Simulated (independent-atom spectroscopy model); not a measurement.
## Ba₂GdTaO₆: photoelectron survey

Material: Ba₂GdTaO₆, density 7.445 g/cm³ (from a DFT-relaxed cell). Simulated survey. Each area is atoms × Dirac-Hartree-Slater cross section × dipole angular factor (unpolarised light) × TPP-2M mean free path, with flat transmission and tabulated elemental binding energies, so there are no chemical shifts. The TPP-2M gap parameter is set to 0, which shortens the paths if the solid is an insulator. At this photon energy non-dipole terms are ignored and TPP-2M is extrapolated. Listed are full shells bound by more than 14 eV, with kinetic energy above 150 eV and area above 1 % of the strongest (a doublet is listed only if both partners pass the cuts on binding and kinetic energy, and then whole if its stronger partner passes 1 %); Auger lines and the 2s levels of N, O and F are left out, and shallow levels are bands in real solids.

Input settings:

```yaml
task: "xps"
elements: ["Ba", "Gd", "Ta", "O"]
counts: [2, 1, 1, 6]
density: 7.445   # g/cm^3
photon_energy: 5414.7   # eV
source_analyser_angle: 45   # deg
valence_electrons: 54
tpp_gap_parameter: 0.0   # eV
```

Conditions: photon energy 5414.7 eV, 45° between source and analyser.

Peaks as binding energy (eV) (assignment, relative intensity): 14.8 (Ba 5p3/2, 3.1), 17.0 (Ba 5p1/2, 1.8), 20.0 (Gd 5p, 3.9), 21.6 (Ta 4f7/2, 2.8), 23.5 (Ta 4f5/2, 2.2), 30.3 (Ba 5s, 2.1), 32.7 (Ta 5p3/2, 3.8), 36.0 (Gd 5s, 1.6), 42.2 (Ta 5p1/2, 2.2), 69.7 (Ta 5s, 2.2), 89.9 (Ba 4d5/2, 10.5), 92.6 (Ba 4d3/2, 7.5), 142.6 (Gd 4d, 20.3), 178.6 (Ba 4p3/2, 21.0), 192.0 (Ba 4p1/2, 11.9), 226.4 (Ta 4d5/2, 23.3), 237.9 (Ta 4d3/2, 17.0), 253.5 (Ba 4s, 11.7), 271.0 (Gd 4p3/2, 17.0), 286.0 (Gd 4p1/2, 9.6), 378.6 (Gd 4s, 8.3), 400.9 (Ta 4p3/2, 25.6), 463.4 (Ta 4p1/2, 14.1), 532.0 (O 1s, 21.3), 563.4 (Ta 4s, 11.2), 780.5 (Ba 3d5/2, 53.6), 795.7 (Ba 3d3/2, 38.2), 1063.0 (Ba 3p3/2, 89.0), 1137.0 (Ba 3p1/2, 49.1), 1189.6 (Gd 3d5/2, 54.5), 1221.9 (Gd 3d3/2, 39.1), 1293.0 (Ba 3s, 41.3), 1544.0 (Gd 3p3/2, 62.8), 1688.0 (Gd 3p1/2, 33.6), 1735.0 (Ta 3d5/2, 100.0), 1793.0 (Ta 3d3/2, 71.9), 1881.0 (Gd 3s, 24.5), 2194.0 (Ta 3p3/2, 80.3), 2469.0 (Ta 3p1/2, 39.5), 2708.0 (Ta 3s, 25.3).
